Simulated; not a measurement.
SrClF:
```yaml
crystal:
  lattice:
    - [4.08520, 0.00000, 0.00000]
    - [0.00000, 4.08520, 0.00000]
    - [0.00000, 0.00000, 6.91327]
  atoms:
    - { symbol: Sr, position: [0.00000, 0.50000, 0.79868] }
    - { symbol: Sr, position: [0.50000, 0.00000, 0.20132] }
    - { symbol: Cl, position: [0.50000, 0.00000, 0.64362] }
    - { symbol: Cl, position: [0.00000, 0.50000, 0.35638] }
    - { symbol: F, position: [0.50000, 0.50000, 0.00000] }
    - { symbol: F, position: [0.00000, 0.00000, 0.00000] }
```

Relaxed with PBEsol. Special points in fractions of this cell's reciprocal vectors: Γ (0.000, 0.000, 0.000); X (0.000, 0.500, 0.000); M (0.500, 0.500, 0.000); Z (0.000, 0.000, 0.500); R (0.000, 0.500, 0.500); A (0.500, 0.500, 0.500).

Problem. List the band energies nearest the valence-band maximum at these points for PBEsol with spin–orbit coupling (plane waves, PAW).

Solution. In eV from the valence-band maximum; about four levels below and three above (degenerate sets whole), none deeper than 8.9 eV; points with the same levels are listed once.

| k | below | above |
|---|---|---|
| Γ | -0.01 -0.01 0.00 0.00 | 5.68 5.68 6.09 6.09 |
| X | -0.37 -0.37 -0.37 -0.37 | 6.97 6.97 6.97 6.97 |
| M | -0.42 -0.42 -0.42 -0.42 | 7.81 7.81 7.81 7.81 |
| Z | -0.15 -0.15 -0.07 -0.07 | 6.49 6.49 6.50 6.50 |
| R | -0.23 -0.23 -0.23 -0.23 | 7.10 7.10 7.10 7.10 |
| A | -0.49 -0.49 -0.49 -0.49 | 8.35 8.35 8.35 8.35 |

Space group P4/nmm. The first step of the workflow began from a Materials Project structure, measured or hypothetical; the Crystallography Open Database files this formula in space group No. 129, but the cells were not matched. Whether it is the stable phase at ambient conditions was not checked. Symmetry was held in the PBEsol relaxation; whether a distortion lowers the energy is not shown.

Potentials: the later of the program's two PAW sets.
